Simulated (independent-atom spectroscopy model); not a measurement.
Calculated for a thin film: kinematic factor at the mean atomic weight, Rutherford cross section in the laboratory frame with L'Ecuyer screening, area = atoms × cross section. Energy loss, isotope splitting and nuclear resonances are left out, resolution is ideal, and atoms about as light as the ion give no peak. Conditions: 1 MeV ⁴He ions, scattering angle 170°.

Question: Which composition gives this spectrum?

```
energy (keV)  relative intensity
         779                20.1
         878                82.6
         905               100.0
```

In this model the signal per atom, relative to the largest, is 0.201 for the peak at 779, 0.620 for the peak at 878, 1.00 for the peak at 905.

A. Tb₂Cu₅Sb₂
B. Tb₂Cu₃Sb₆
C. TbCuSb₂
D. Tb₃Cu₃Sb₄

Answer: D. Assignments: 779 Cu, 878 Sb, 905 Tb. Intensity over signal per atom gives Cu 20.1/0.201 ≈ 100, Sb 82.6/0.620 ≈ 130, Tb 100.0/1.00 ≈ 100, in the ratio 3 : 4 : 3.
